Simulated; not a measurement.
Ca$_{2}$AsI in space group R-3m (No. 166; Ca on 6c, As on 3b, I on 3a) at seven volumes, plane-wave PAW r²SCAN, shape and atoms relaxed at each. One row is withheld.

```tsv
V (Å³/atom)	P (GPa)
28.219	3.86
29.150	2.36
30.080	1.10
31.010	0.01
31.941	-0.93
32.871	-1.71
33.801	?
```

**Question.** Fit the shown pressures and predict the withheld one.

**Answer.** Third-order Birch–Murnaghan: P = (3/2)B₀(x^(7/2) − x^(5/2))[1 + (3/4)(B′ − 4)(x − 1)] with x = (V₀/V)^(2/3). Least squares on the six rows gives V₀ = 31.017 Å³/atom, B₀ = 33.39 GPa, B′ = 4.24. At V = 33.801, x = 0.9443 and P = -2.39 GPa. The run itself gave -2.40 GPa.

The workflow started from a Materials Project entry (that database holds measured and hypothetical structures alike); the Crystallography Open Database files this formula in space group No. 166, but the cells were not matched. Whether it is the stable phase at ambient conditions was not checked. Symmetry was held in the r²SCAN relaxation; its stability against distortions is not shown here. Scalar-relativistic: spin–orbit coupling is off unless named, which matters more the heavier the elements.

Potentials: the later of the program's two PAW sets.
